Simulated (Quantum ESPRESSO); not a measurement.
```xyz
8
Lattice="6.0223 0.0000 0.0000 0.0000 6.0223 0.0000 0.0000 0.0000 6.0223" Properties=species:S:1:pos:R:3 pbc="T T T"
Zn     0.0000     0.0000     0.0000
Cd     0.0000     3.0111     3.0111
Cd     3.0111     0.0000     3.0111
Cd     3.0111     3.0111     0.0000
Se     4.5913     4.5913     1.4309
Se     4.5913     1.4309     4.5913
Se     1.4309     1.4309     1.4309
Se     1.4309     4.5913     4.5913
```
The cell comes from the Materials Project (a computed structure). It is ZnCd3Se4 in P-43m; whether this form has been observed was not checked. Stability against distortions was not tested.

A lattice sum over point charges, one formal value an element (Zn +2, Cd +2, Se -2), with no Sternheimer factor, costs far less than a self-consistent run. Taken along the main axis of each site's self-consistent tensor, it gives:

| site | V along that axis, point charges (a.u.) |
|---|---|
| Cd (atoms 2, 3, 4) | 0.010 |
| Se (atoms 5, 6, 7, 8) | 0.010 |

Problem. How do the values of PBE PAW (JTH datasets; density from pw.x of a modified build of Quantum ESPRESSO, gradients reconstructed from it by a script) compare?

Solution. 
| site | Vzz, PAW (a.u.) | PAW over point charges |
|---|---|---|
| Cd | 0.268 | 27 |
| Se | 0.310 | 30 |
  Cores are frozen. Cd, Se had no test against all-electron runs.
